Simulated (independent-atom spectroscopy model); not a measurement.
## SrPd₅: calculated X-ray and electron spectroscopy data

Density 9.189 g/cm³ (from a cell in the Crystallography Open Database); formula mass 620 g/mol; mass fractions Sr 14.1 %, Pd 85.9 %.

**Core-loss edges.** Simulated for a thin specimen: atoms × partial cross section (first Born approximation, Dirac-Hartree-Slater continuum), single scattering, no white lines or giant resonances. Listed are K, p, d and f edges from 35 to 3200 eV; where a pair is split by more than 0.35 of the window only the lower edge is given, and overlap of windows is ignored.

Conditions: 300 keV beam, collection semi-angle 10 mrad, window 50 eV.

| edge (eV) | assignment | relative intensity | cross section (b) |
| --- | --- | --- | --- |
| 51 | Pd N2,3 | 100.0 | 54000 |
| 134 | Sr M4,5 | 7.3 | 19600 |
| 270 | Sr M2,3 | 0.92 | 2490 |
| 335 | Pd M4,5 | 5.7 | 3070 |
| 532 | Pd M3 | 1.1 | 595 |
| 1940 | Sr L3 | 0.024 | 64.0 |
| 3173 | Pd L3 | 0.025 | 13.6 |

**Electron mean free paths.** Computed with TPP-2M (inelastic) and free-atom Dirac partial waves (elastic, transport); the effective attenuation length for overlayers is L = λ(1 − 0.738 ω) with albedo ω = λ/(λ + λ_tr). The TPP-2M gap parameter is set to 0, which shortens the paths if the solid is an insulator. Both formulas are extrapolated above 2 keV.

TPP-2M valence count per formula unit: 52; free-electron plasmon energy 25.3 eV.

| energy (eV) | inelastic λ (nm) | elastic (nm) | transport (nm) | albedo | attenuation length (nm) |
| --- | --- | --- | --- | --- | --- |
| 200 | 0.579 | 0.373 | 1.04 | 0.358 | 0.426 |
| 500 | 0.995 | 0.610 | 1.83 | 0.352 | 0.736 |
| 1000 | 1.63 | 0.850 | 3.72 | 0.304 | 1.26 |
| 2070 | 2.85 | 1.23 | 9.22 | 0.236 | 2.35 |
| 3000 | 3.83 | 1.50 | 15.3 | 0.201 | 3.26 |
| 4500 | 5.32 | 1.89 | 27.2 | 0.163 | 4.68 |
| 5000 | 5.80 | 2.00 | 31.7 | 0.155 | 5.14 |
| 8000 | 8.58 | 2.68 | 64.3 | 0.118 | 7.83 |

**X-ray fluorescence.** Simulated primary fluorescence of a thick homogeneous sample (Sherman equation, xraylib cascade cross sections); no secondary enhancement or detector response. Only a fixed set of main lines is modelled (Kα, Kβ; from Sc Lℓ, Lη, Lα, Lβ1-4,6,15, Lγ1-3; from Gd Mα and Mβ, which are rough), and Siegbahn partners within 80 eV are merged at their weighted mean. Lines under 1 keV or 0.3 % are left out.

Conditions: 20.216 keV photons, incidence 60°, take-off 40° from the surface.

| energy (keV) | assignment | relative intensity | depth (μm) |
| --- | --- | --- | --- |
| 2.838 | Pd Lα1,2 | 0.55 | 0.96 |
| 14.142 | Sr Kα1,2 | 100.0 | 12 |
| 15.832 | Sr Kβ1,3 | 19.4 | 15 |
| 16.085 | Sr Kβ2 | 2.6 | 15 |

The depth is the 1/e sampling depth of each line in this geometry.

**Photoelectron survey.** Simulated survey. Each area is atoms × Dirac-Hartree-Slater cross section × dipole angular factor (unpolarised light) × TPP-2M mean free path, with flat transmission and tabulated elemental binding energies, so there are no chemical shifts. The TPP-2M gap parameter is set to 0, which shortens the paths if the solid is an insulator. Listed are full shells bound by more than 14 eV, with kinetic energy above 150 eV and area above 1 % of the strongest (a doublet is listed only if both partners pass the cuts on binding and kinetic energy, and then whole if its stronger partner passes 1 %); Auger lines and the 2s levels of N, O and F are left out, and shallow levels are bands in real solids.

Conditions: photon energy 1486.7 eV, 60° between source and analyser.

| binding energy (eV) | assignment | relative intensity |
| --- | --- | --- |
| 20.1 | Sr 4p3/2 | 1.3 |
| 21.6 | Sr 4p1/2 | 0.69 |
| 50.9 | Pd 4p3/2 | 16.1 |
| 55.7 | Pd 4p1/2 | 8.3 |
| 87.1 | Pd 4s | 7.7 |
| 134.2 | Sr 3d5/2 | 7.1 |
| 136.0 | Sr 3d3/2 | 4.9 |
| 270.0 | Sr 3p3/2 | 10.0 |
| 280.3 | Sr 3p1/2 | 5.1 |
| 335.2 | Pd 3d5/2 | 100.0 |
| 340.5 | Pd 3d3/2 | 68.9 |
| 358.7 | Sr 3s | 4.2 |
| 532.3 | Pd 3p3/2 | 73.6 |
| 559.9 | Pd 3p1/2 | 36.1 |
| 671.6 | Pd 3s | 25.1 |
